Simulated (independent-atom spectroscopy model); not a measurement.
Ion backscattering of Li₄Mn₃Fe₂Sb₃O₁₆

Material: Li₄Mn₃Fe₂Sb₃O₁₆, density 4.71 g/cm³ (from a DFT-relaxed cell). Simulated ion backscattering from a thin film (Rutherford cross sections with L'Ecuyer screening, mean atomic weights, no energy loss or resonances); ideal resolution, and atoms about as light as the ion give no peak.

Conditions: 0.3 MeV ¹H ions, scattering angle 165°.

```
energy (keV)  assignment  relative intensity  kinematic factor  cross section (b/sr)
       168.8          Li                0.46            0.5628                 0.129
       234.1           O                13.4            0.7805                 0.944
       279.1          Mn                24.5            0.9304                  9.19
       279.5          Fe                17.6            0.9315                  9.94
       290.4          Sb               100.0            0.9680                  37.5
```
